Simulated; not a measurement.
Relaxed SiO2 (space group C222_1):

```xyz
12
Lattice="2.4500 -4.4019 0.0000 2.4500 4.4019 0.0000 0.0000 0.0000 8.1374" Properties=species:S:1:pos:R:3 pbc="T T T"
Si     2.9230     1.4421     0.5110
Si     1.9771    -1.4421     4.5797
Si     2.9230    -1.4421     7.6264
Si     1.9771     1.4421     3.5577
O      1.7058     1.9324     7.7165
O      3.1942    -1.9324     3.6478
O      1.7058    -1.9324     0.4208
O      3.1942     1.9324     4.4895
O      2.4500    -1.3567     6.1030
O      2.4500     1.3567     2.0343
O      1.4840     0.0000     4.0687
O      3.4160     0.0000     0.0000
```

The atoms are displaced by Q × the pattern below (from a DFPT mode at Γ, largest move 1; Q in Å), at fixed cell.

| atom | x | y | z |
|---|---|---|---|
| Si1 | 0.069 | -0.376 | 0.013 |
| Si2 | 0.069 | -0.376 | -0.013 |
| Si3 | -0.069 | -0.376 | 0.013 |
| Si4 | -0.069 | -0.376 | -0.013 |
| O5 | -0.475 | 0.225 | -0.200 |
| O6 | -0.475 | 0.225 | 0.200 |
| O7 | 0.475 | 0.225 | -0.200 |
| O8 | 0.475 | 0.225 | 0.200 |
| O9 | 0.000 | -0.063 | 0.000 |
| O10 | 0.000 | -0.063 | 0.000 |
| O11 | 0.000 | 0.933 | -0.359 |
| O12 | 0.000 | 0.933 | 0.359 |

The numbers are results of LDA (plane waves to 420 eV, PAW, scalar-relativistic), not measurements. k mesh 6×6×4 (Γ-centred), Fermi-Dirac smearing 0.05 eV. Energies are smeared free energies. Left out: 4 of 13 points, with atoms too close for the PAW data. SiO2 was relaxed with its symmetry unable to fall. This is one of several known forms of SiO2; the measured ambient cells at hand have space group No. 92 or 136 or 152 or 180. ΔE is measured from the undisplaced structure.

| Q (Å) | ΔE (meV/cell) |
|---|---|
| -0.187 | 5836 |
| -0.093 | 1333 |
| 0.000 | 0 |
| 0.093 | 1333 |
| 0.187 | 5836 |

### Question
Which DFPT wavenumber at Γ belongs to this mode?
(A) 1255 cm⁻¹
(B) 1082 cm⁻¹
(C) 381 cm⁻¹
(D) 216 cm⁻¹

### Answer
B, 1082 cm⁻¹. The curvature of the scan gives 1082 cm⁻¹

(A displaced cell: forces are minus the slopes of the energy, force constants its curvatures, and phonons follow from these.)
